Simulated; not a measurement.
Bi₂TeO₂ in space group I4/mmm (No. 139; Bi on 4e, Te on 2a, O on 4d), plane-wave PAW PBE, all energies at zero smearing, with the estimated change up to a 700 eV cutoff added, with one set of potentials and settings (totals compare only within such a set). Cell of 5 atoms (2 Bi, 1 Te, 2 O): -32907.400 eV.

```tsv
element	reference phase	E (eV/atom)
Bi	R-3m, 2 atoms in the cell	-12396.5536
Te	P3_221, 3 atoms in the cell	-6979.9590
O	C2/m, 4 atoms in the cell, spin-polarised	-565.0000
```

Formation energy per atom, worked out: (-32907.400 − 2×(-12396.5536) − 1×(-6979.9590) − 2×(-565.0000))/5 = -0.867 eV/atom (-84 kJ per mol of atoms), at 0 K, without zero-point energy or fitted corrections.

The first step of the workflow began from a Materials Project structure, measured or hypothetical; the Crystallography Open Database copy checked does not list it. Whether it is the stable phase at ambient conditions was not checked. The cell was relaxed with PBE under the symmetry of its start; whether a distortion lowers the energy is not shown. The references are the lowest solids computed at this level, not always the standard phases (solids in place of the gases). Scalar-relativistic: spin–orbit coupling is off unless named, which matters more the heavier the elements.

Potentials: the later of the program's two PAW sets.
